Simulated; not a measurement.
With the unnamed program at the PBEsol level (PAW), TaW in the orthorhombic phase (Cmcm; Ta on 4c, W on 4c) relaxes to a = 2.623 Å, b = 10.968 Å, c = 4.719 Å. Its formation energy from the elements is 33 kJ/mol of atoms, with no fitted shifts.

Electronic character: metallic (no gap).

An equation-of-state fit gives a bulk modulus of 243 GPa.

The start of the workflow was typed in or built on a structure type; neither database checked (COD, Materials Project) lists it. Its standing as an ambient phase is unchecked. The cell was relaxed with PBEsol under the symmetry of its start; its stability against distortions is not shown here. No spin polarisation was allowed. Its formation energy is positive at this level, so the cell may be metastable or incomplete. Axis ratios of metals converge slowly with the k-mesh, so a and c are less sure than the volume. The references are the lowest solids computed at this level, not always the standard phases. Scalar-relativistic: spin–orbit coupling is off unless named, which matters more the heavier the elements.

Potentials: the earlier of the program's two PAW sets. The files were generated under PBE; for other functionals the program regenerates the frozen cores, and for LDA and PBEsol the local potential too.
